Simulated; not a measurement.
Relaxed VO$_{2}$ (rutile):

```xyz
6
Lattice="4.5836 0.0000 0.0000 0.0000 4.5836 0.0000 0.0000 0.0000 2.8386" Properties=species:S:1:pos:R:3 pbc="T T T"
V      0.0000     0.0000     0.0000
V      2.2918     2.2918     1.4193
O      1.3752     1.3752     0.0000
O      3.6670     0.9166     1.4193
O      0.9166     3.6670     1.4193
O      3.2084     3.2084     0.0000
```

In this cell atom 2 (V, nearest neighbour O at 1.922 Å; its periodic images, 2.8 Å or more away, move with it) is moved by s along Cartesian [110], unit vector (0.707, 0.707, 0.000); all other atoms and the cell stay fixed.

Calculation: PBE (plane waves to 420 eV, PAW, scalar-relativistic). k mesh 8×8×13 (Γ-centred), Fermi-Dirac smearing 0.05 eV. E stands for the smeared free energy. Stress and pressure are positive under compression. Left out: 2 of 11 points, with atoms too close for the PAW data. With partly filled bands, energies and forces of such displacements shift with the k mesh and the smearing. F∥ is the force on the atom along that direction. Relaxed VO2 ends ferromagnetic. This is a high-temperature form of VO2. VO2 is run spin-polarised and with no Hubbard U. VO2 was relaxed with its symmetry unable to fall. The magnetic order is the one the run started from; other orders were not tried. The zero of ΔE is the undisplaced structure.

```tsv
s (Å)	ΔE (meV/cell)	moment (μB/cell)	P (GPa)	F∥ (eV/Å)
-0.464	2431	2.00	14.2	10.384
-0.348	1392	2.00	8.2	7.611
-0.232	644	2.00	3.8	5.363
-0.116	165	2.00	1.0	2.817
0.000	0	2.00	0.0	0.000
0.116	165	2.00	1.0	-2.817
0.232	644	2.00	3.8	-5.363
0.348	1392	2.00	8.2	-7.611
0.464	2431	2.00	14.2	-10.384
```

Derived quantities:

The energy at s = 0.464 Å is 2431 meV/cell and the force along the line at s = -0.464 Å is 10.4 eV/Å. The force constant k = d²E/ds² at s = 0 (finite differences) comes out as 24.7 eV/Å². Symmetry of the curve: even: the same for both signs. Shape of the curve: a single well with its minimum at or next to zero displacement. Harmonic estimate at the end of the scan: ½ks² = 2656 meV/cell against the computed 2431 meV/cell, so the well is softer than harmonic there.

(For displaced atoms, the force is minus the slope of the energy, and its curvature is a force constant, which sets phonon frequencies.)
